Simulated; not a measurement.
Sb$_{2}$W:
```cif
data_Sb8W4
_chemical_formula_sum 'W4 Sb8'
_space_group_name_H-M_alt 'Cmc21'
_space_group_IT_number 36
_space_group_name_Hall 'C 2c -2'
_cell_length_a 3.36049
_cell_length_b 12.83350
_cell_length_c 5.94497
_cell_angle_alpha 90.000
_cell_angle_beta 90.000
_cell_angle_gamma 90.000
loop_
_atom_site_label
_atom_site_type_symbol
_atom_site_symmetry_multiplicity
_atom_site_Wyckoff_symbol
_atom_site_fract_x
_atom_site_fract_y
_atom_site_fract_z
_atom_site_occupancy
W1 W 4 a 0.00000 0.10026 0.49941 1
Sb1 Sb 4 a 0.00000 0.43959 0.36104 1
Sb2 Sb 4 a 0.00000 0.70902 0.21456 1
```
(The calculation used a cell of 6 atoms; values per cell refer to that cell.)

Relaxed with PBEsol (plane waves, PAW). Indices refer to the conventional cell of Cmc2_1, a = 3.360 Å, b = 12.834 Å, c = 5.945 Å, α = β = γ = 90.00°.

**Question.** Simulate the powder diffraction pattern (Fe Kα, λ = 1.93735 Å; lines above 1 %) up to 2θ = 90°.

**Answer.** Simulated powder pattern, Fe Kα, λ = 1.93735 Å (kinematic, ideal powder, no thermal factors, no anomalous dispersion; the 30 strongest lines at most, above 1 %, up to 2θ = 90°):

| 2θ (°) | d (Å) | I/Imax (%) | hkl |
|---|---|---|---|
| 17.37 | 6.417 | 5.2 | (020) |
| 25.67 | 4.361 | 34 | (021) |
| 35.15 | 3.208 | 4.4 | (040) |
| 38.04 | 2.972 | 4.2 | (002) |
| 39.71 | 2.852 | 66 | (111) |
| 40.13 | 2.823 | 39 | (041) |
| 42.10 | 2.697 | 31 | (022) |
| 47.30 | 2.415 | 100 | (131) |
| 52.41 | 2.194 | 45 | (112) |
| 52.75 | 2.180 | 20 | (042) |
| 53.86 | 2.139 | 11 | (060) |
| 56.70 | 2.040 | 26 | (150) |
| 57.54 | 2.013 | 15 | (061) |
| 58.74 | 1.975 | 16 | (132) |
| 60.27 | 1.929 | 5.8 | (151) |
| 61.54 | 1.893 | 26 | (023) |
| 67.83 | 1.736 | 5.3 | (062) |
| 69.85 | 1.692 | 5.4 | (113) |
| 70.14 | 1.686 | 4.7 | (043) |
| 70.33 | 1.682 | 6.3 | (152) |
| 70.41 | 1.680 | 18 | (200) |
| 74.01 | 1.609 | 4.9 | (170) |
| 75.32 | 1.585 | 6.5 | (133) |
| 76.31 | 1.568 | 4.2 | (221) |
| 77.15 | 1.554 | 6.2 | (171) |
| 77.43 | 1.549 | 6.2 | (081) |
| 84.27 | 1.444 | 10 | (241) |
| 85.57 | 1.426 | 9.1 | (222) |
| 85.92 | 1.421 | 5.4 | (153) |
| 86.38 | 1.415 | 8.8 | (172) |

The start of the workflow was typed in or built on a structure type; neither database checked (COD, Materials Project) lists it. Its standing as an ambient phase is unchecked. The PBEsol relaxation kept the symmetry of its start; its stability against distortions is not shown here. No spin polarisation was allowed. The volume moved by -21 % from the start of the relaxation. Its formation energy is positive at this level, so the cell may be metastable or incomplete. Spin–orbit coupling is left out wherever it is not named.

Potentials: the earlier of the program's two PAW sets. The files were generated under PBE; for other functionals the program regenerates the frozen cores, and for LDA and PBEsol the local potential too.
